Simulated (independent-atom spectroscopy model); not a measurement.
## Ion backscattering of K₃LaAs₂O₈

Material: K₃LaAs₂O₈, density 3.862 g/cm³ (from a DFT-relaxed cell). Simulated ion backscattering from a thin film (Rutherford cross sections with L'Ecuyer screening, mean atomic weights, no energy loss or resonances); ideal resolution, and atoms about as light as the ion give no peak.

Conditions: 1 MeV ⁴He ions, scattering angle 170°.

```csv
energy (keV),assignment,relative intensity,kinematic factor,cross section (b/sr)
362,O,14.2,0.3625,0.296
665,K,33.3,0.6651,1.85
809,As,67.5,0.8087,5.64
892,La,100.0,0.8919,16.7
```

Question: How do the shares of the listed intensity compare with the atomic fractions?

Answer: La: 46.5 % of the intensity, 7.1 % of the atoms; As: 31.4 % of the intensity, 14.3 % of the atoms; K: 15.5 % of the intensity, 21.4 % of the atoms; O: 6.6 % of the intensity, 57.1 % of the atoms. The Rutherford cross section grows roughly as Z².
